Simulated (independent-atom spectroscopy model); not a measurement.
# X-ray reflectivity of CuO / InP

Simulated: specular X-ray reflectivity by Parratt recursion with Névot-Croce roughness and Henke factors; no beam divergence or background; θ is the grazing angle of incidence, not 2θ. Photon energy 8047.8 eV; layers from the top.

```
layer  density (g/cm³)  thickness (nm)  roughness of its top (nm)
  CuO             5.73            35.6                       0.16
  InP             4.81       substrate                       0.26
```

```tsv
θ (°)	log₁₀ R
0.08	0.00
0.11	-0.01
0.14	-0.01
0.17	-0.01
0.2	-0.01
0.23	-0.02
0.26	-0.02
0.29	-0.03
0.32	-0.09
0.35	-0.86
0.38	-0.86
0.41	-1.40
0.44	-1.28
0.47	-1.59
0.5	-1.85
0.53	-1.73
0.56	-1.94
0.59	-2.25
0.62	-2.13
0.65	-2.17
0.68	-2.47
0.71	-2.56
0.74	-2.43
0.77	-2.56
0.8	-2.84
0.83	-2.80
0.86	-2.71
0.89	-2.88
0.92	-3.12
0.95	-3.02
0.98	-2.96
1.01	-3.14
1.04	-3.35
1.07	-3.22
1.1	-3.18
1.13	-3.37
1.16	-3.55
1.19	-3.41
1.22	-3.37
1.25	-3.56
```

The reflectivity stays below one half from 0.35° on. Away from its ends the grid shows 8 minima deeper than 0.02 in log₁₀ R, and log₁₀ R is -3.6 at 1.25°.
